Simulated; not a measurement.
A run. Input:

Input:
```yaml
crystal:
  lattice:
    - [7.59122, -2.7406, 0.0]
    - [7.59122, 2.7406, 0.0]
    - [0.0, 0.0, 5.32649]
  atoms:
    - { symbol: Si, position: [0.67835, 0.32165, 0.75] }
    - { symbol: Si, position: [0.32165, 0.67835, 0.25] }
    - { symbol: Bi, position: [0.61468, 0.05478, 0.25] }
    - { symbol: Bi, position: [0.38532, 0.94522, 0.75] }
    - { symbol: Bi, position: [0.94522, 0.38532, 0.25] }
    - { symbol: Bi, position: [0.05478, 0.61468, 0.75] }
    - { symbol: O, position: [0.25015, 0.25015, 0.0] }
    - { symbol: O, position: [0.74985, 0.74985, 0.5] }
    - { symbol: O, position: [0.74985, 0.74985, 0.0] }
    - { symbol: O, position: [0.25015, 0.25015, 0.5] }
    - { symbol: O, position: [0.73478, 0.08262, 0.75] }
    - { symbol: O, position: [0.26522, 0.91738, 0.25] }
    - { symbol: O, position: [0.91738, 0.26522, 0.75] }
    - { symbol: O, position: [0.08262, 0.73478, 0.25] }
    - { symbol: O, position: [0.5, 0.5, 0.0] }
    - { symbol: O, position: [0.5, 0.5, 0.5] }
kpoints:
  mp_grid: { grid: [5, 5, 5] }
hamiltonian:
  xc: r2scan
  pseudopotentials: { paw: { folder: ./paw }, kind: paw }
scf:
  occupations: { method: gaussian, width: 0.05 }
relax:
  f_tol: 0.02
  max_steps: 150
  cell: {}
output: { eigenvalues: true }
```

Output (shortened):

```
Pseudopotential: Si, paw, valence charge 4
Pseudopotential: Bi, paw, valence charge 15
Pseudopotential: O, paw, valence charge 6
Functional definition: r2SCAN
Crystal: 16 atoms, lattice volume = 221.630 Å³
Basis set: ecut = 500 eV, 5625 PW (Γ), exchange–correlation on 240×240×160 points (64 copies of the dense FFT grid, shifted against one another)
Bands: 80, of which v1, the nominal top of the filled ones, is band 64 counted from 1 (63 counted from 0)
Symmetry: 8 space group operations
Space group: Cmcm (ITA 63), of the structure as read, at distance tolerance 6.1e-5 Å
k-points: 27 of 125
SCF 1 converged in 10 iterations: F = -56622.970587 eV  dr2 = 5.80e-9
relax step   1: F+E_penalty+E_count = -56622.97058662 eV  Δ(F+E_penalty+E_count) = +0.000e0 eV  max|allowed force component| = 3.655e-1 eV/Å  Δτ_max = 0.0000 Å  P = -0.896 GPa  Ω = 221.630 Å³  (10 SCF iters, dr2 threshold 1.00e-7 eV, accepted)
Crystal: 16 atoms, lattice volume = 217.759 Å³
Basis set: ecut = 500 eV, 5547 PW (Γ), exchange–correlation on 240×240×160 points (64 copies of the dense FFT grid, shifted against one another)
SCF 2 converged in 6 iterations: F = -56622.982498 eV  dr2 = 1.17e-6
relax step   2: F+E_penalty+E_count = -56622.98249839 eV  Δ(F+E_penalty+E_count) = -1.191e-2 eV  max|allowed force component| = 7.663e-2 eV/Å  Δτ_max = 0.0213 Å  P = +1.120 GPa  Ω = 217.759 Å³  energy of the carried Pulay correction = +2.013e-3 eV  (6 SCF …
Crystal: 16 atoms, lattice volume = 219.866 Å³
Basis set: ecut = 500 eV, 5587 PW (Γ), exchange–correlation on 240×240×160 points (64 copies of the dense FFT grid, shifted against one another)
SCF 3 converged in 7 iterations: F = -56622.991829 eV  dr2 = 1.06e-7
relax step   3: F+E_penalty+E_count = -56622.99182861 eV  Δ(F+E_penalty+E_count) = -9.330e-3 eV  max|allowed force component| = 8.111e-2 eV/Å  Δτ_max = 0.0112 Å  P = +0.230 GPa  Ω = 219.866 Å³  energy of the carried Pulay correction = +9.100e-4 eV  (7 SCF …
Crystal: 16 atoms, lattice volume = 220.290 Å³
Basis set: ecut = 500 eV, 5617 PW (Γ), exchange–correlation on 240×240×160 points (64 copies of the dense FFT grid, shifted against one another)
SCF 4 converged in 6 iterations: F = -56622.992170 eV  dr2 = 4.94e-8
relax step   4: F+E_penalty+E_count = -56622.99217000 eV  Δ(F+E_penalty+E_count) = -3.414e-4 eV  max|allowed force component| = 1.115e-1 eV/Å  Δτ_max = 0.0080 Å  P = -0.106 GPa  Ω = 220.290 Å³  energy of the carried Pulay correction = +6.901e-4 eV  (6 SCF …
Crystal: 16 atoms, lattice volume = 220.283 Å³
Basis set: ecut = 500 eV, 5611 PW (Γ), exchange–correlation on 240×240×160 points (64 copies of the dense FFT grid, shifted against one another)
SCF 5 converged in 5 iterations: F = -56622.993843 eV  dr2 = 7.18e-7
relax step   5: F+E_penalty+E_count = -56622.99384322 eV  Δ(F+E_penalty+E_count) = -1.673e-3 eV  max|allowed force component| = 4.877e-2 eV/Å  Δτ_max = 0.0039 Å  P = -0.039 GPa  Ω = 220.283 Å³  energy of the carried Pulay correction = +6.938e-4 eV  (5 SCF …
Crystal: 16 atoms, lattice volume = 220.283 Å³
Basis set: ecut = 500 eV, 5601 PW (Γ), exchange–correlation on 240×240×160 points (64 copies of the dense FFT grid, shifted against one another)
SCF 6 converged in 6 iterations: F = -56622.994241 eV  dr2 = 1.09e-7
relax step   6: F+E_penalty+E_count = -56622.99424117 eV  Δ(F+E_penalty+E_count) = -3.980e-4 eV  max|allowed force component| = 5.704e-2 eV/Å  Δτ_max = 0.0048 Å  P = +0.071 GPa  Ω = 220.283 Å³  energy of the carried Pulay correction = +6.938e-4 eV  (6 SCF …
Crystal: 16 atoms, lattice volume = 220.371 Å³
SCF 7 converged in 5 iterations: F = -56622.994326 eV  dr2 = 4.51e-8
relax step   7: F+E_penalty+E_count = -56622.99432585 eV  Δ(F+E_penalty+E_count) = -8.468e-5 eV  max|allowed force component| = 4.512e-3 eV/Å  Δτ_max = 0.0014 Å  P = -0.019 GPa  Ω = 220.371 Å³  energy of the carried Pulay correction = +6.483e-4 eV  (5 SCF …
Crystal: 16 atoms, lattice volume = 220.371 Å³
SCF 8 converged in 6 iterations: F = -56622.993709 eV  dr2 = 4.60e-11
relax step   8: F+E_penalty+E_count = -56622.99370898 eV  Δ(F+E_penalty+E_count) = +6.169e-4 eV  max|allowed force component| = 4.449e-3 eV/Å  Δτ_max = 0.0000 Å  P = -0.018 GPa  Ω = 220.371 Å³  stress off target by 2.68e-2 GPa  SCF on the basis re-selected at …
SCF converged after 6 iterations
Free energy (F): -56622.993709 eV
Harris-Foulkes:  -56622.993709 eV  (|F-HF|=9.46e-11)
Internal energy: -56622.993709 eV  (E = F + TS)
E sigma→0 (E₀):  -56622.993709 eV
Fermi energy:    9.993270 eV
--- Per-component energies (eV) ---
  E_band       = -445.157034
  E_kinetic    = 2807.432596
  E_local      = -8973.722830  (includes V_loc(G=0)·N_el)
  E_nonlocal   = 2199.681221
  E_hartree    = 3385.817031
  E_xc         = -1392.967566
  E_vxc        = -1709.513613  (∫ρ·V_xc dr)
  E_paw        = -45427.293789  (= ΣΔE_a)
  E_vpaw       = -1648.264202  (= ΣTr[D̂ρ^β])
  E_aug_tail   = 0.003220  (compensation charges beyond the density's cutoff)
  E_vtau       = 107.592420  (kinetic-family band-sum trace: ∫τ·v_τ [+ j·A + Jᵃ·Aᵃ] dr)
  E_ewald      = -9224.972761
  E_core_change = 3.029169  (= ΣΔE_core)
  E_smearing   =  0.000000  (= −TS)
  E_closure    = 0.000000  (closes the sum)
  Σ components = -56622.993709   (vs F -56622.993709, Δ=0.00e0)
--- Forces (eV/Å), atoms counted from 1 ---
  atom   1  Si     0.00000000     0.00307082     0.00000000
  atom   2  Si     0.00000000    -0.00307082     0.00000000
  atom   3  Bi    -0.00136731    -0.00006116     0.00000000
  atom   4  Bi     0.00136731     0.00006116     0.00000000
  atom   5  Bi     0.00136731    -0.00006116     0.00000000
  atom   6  Bi    -0.00136731     0.00006116     0.00000000
  atom   7  O     -0.00152307     0.00000000     0.00000000
  atom   8  O      0.00152307     0.00000000     0.00000000
  atom   9  O      0.00152307     0.00000000     0.00000000
  atom  10  O     -0.00152307     0.00000000     0.00000000
  atom  11  O      0.00444942     0.00116985     0.00000000
  atom  12  O     -0.00444942    -0.00116985     0.00000000
  atom  13  O     -0.00444942     0.00116985     0.00000000
  atom  14  O      0.00444942    -0.00116985     0.00000000
  atom  15  O      0.00000000     0.00000000     0.00000000
  atom  16  O      0.00000000     0.00000000     0.00000000
  max |Σ_I F_I| component: 1.73e-18 eV/Å
--- Stress (GPa, compression-positive) ---
       -0.015382       0.000000       0.000000
        0.000000      -0.011293       0.000000
        0.000000       0.000000      -0.026762
  P = ⅓ Tr σ = -0.0178 GPa (-0.178 kbar)
--- Band table (eV; the first three rows and the last of 27) ---
  k-point 0: bands = ["-14.3774", "-14.3757", "-14.3295", "-14.0773", "-14.0706", "-14.0662", "-14.0578", "-14.0342", "-14.0337", "-14.0059", "-13.9950", "-13.9856", "-13.9826", "-13.9631", "-13.9618", "-13.9574", "-13.9512", "-13.9510", "-13.9449", …
  k-point 1: bands = ["-14.3679", "-14.3507", "-14.3293", "-14.0705", "-14.0688", "-14.0602", "-14.0593", "-14.0535", "-14.0280", "-14.0182", "-14.0057", "-13.9849", "-13.9821", "-13.9696", "-13.9677", "-13.9613", "-13.9582", "-13.9545", "-13.9470", …
  k-point 2: bands = ["-14.3476", "-14.3330", "-14.2787", "-14.1727", "-14.0472", "-14.0421", "-14.0420", "-14.0343", "-14.0302", "-14.0234", "-14.0204", "-14.0039", "-13.9956", "-13.9855", "-13.9734", "-13.9604", "-13.9592", "-13.9584", "-13.9560", …
  k-point 26: bands = ["-14.3431", "-14.3224", "-14.2835", "-14.1900", "-14.0514", "-14.0477", "-14.0400", "-14.0334", "-14.0321", "-14.0272", "-14.0254", "-14.0108", "-13.9943", "-13.9759", "-13.9710", "-13.9610", "-13.9570", "-13.9569", "-13.9528", …
--- Relaxed structure (7 steps of the walk, 7 accepted, 1 SCFs on fresh bases) ---
  F+E_penalty+E_count = -56622.99370898 eV   max|allowed force component| = 4.449e-3 eV/Å   (the final SCF, on the basis selected at the relaxed cell)
  cell:  # Å, volume = 220.3710 Å³
    - [7.574786517374057, -2.7412594496247094, 0.0]
    - [7.574786517374057, 2.7412594496247094, 0.0]
    - [0.0, 0.0, 5.306446881925434]
  atoms:
    - { symbol: Si, position: [0.6807882973709766, 0.31921170262902365, 0.7500000000000001] }
    - { symbol: Si, position: [0.31921170262902365, 0.6807882973709766, 0.25] }
    - { symbol: Bi, position: [0.6181725876960296, 0.05154230443935787, 0.25] }
    - { symbol: Bi, position: [0.3818274123039705, 0.9484576955606421, 0.7500000000000001] }
    - { symbol: Bi, position: [0.9484576955606421, 0.3818274123039705, 0.25] }
    - { symbol: Bi, position: [0.05154230443935787, 0.6181725876960296, 0.7500000000000001] }
    - { symbol: O, position: [0.24958065045428662, 0.24958065045428662, 0.0] }
    - { symbol: O, position: [0.7504193495457135, 0.7504193495457135, 0.5] }
    - { symbol: O, position: [0.7504193495457135, 0.7504193495457135, 0.0] }
    - { symbol: O, position: [0.24958065045428662, 0.24958065045428662, 0.5] }
    - { symbol: O, position: [0.7352429649680751, 0.0809561182037778, 0.7500000000000001] }
    - { symbol: O, position: [0.2647570350319251, 0.9190438817962225, 0.25] }
    - { symbol: O, position: [0.9190438817962225, 0.2647570350319251, 0.7500000000000001] }
    - { symbol: O, position: [0.0809561182037778, 0.7352429649680751, 0.25] }
    - { symbol: O, position: [0.5000000000000001, 0.5000000000000001, 0.0] }
    - { symbol: O, position: [0.5000000000000001, 0.5000000000000001, 0.5] }
```

Cost: very roughly 6 core-minutes on shared cores.

The start of the workflow was typed in or built on a structure type; neither database checked (COD, Materials Project) lists it. Whether it is the stable phase at ambient conditions was not checked. The r²SCAN relaxation kept the symmetry of its start; whether a distortion lowers the energy is not shown. Scalar-relativistic: spin–orbit coupling is off unless named, which matters more the heavier the elements.

Potentials: the earlier of the program's two PAW sets. The files were generated under PBE; for other functionals the program regenerates the frozen cores, and for LDA and PBEsol the local potential too.

The program is a plane-wave DFT code.
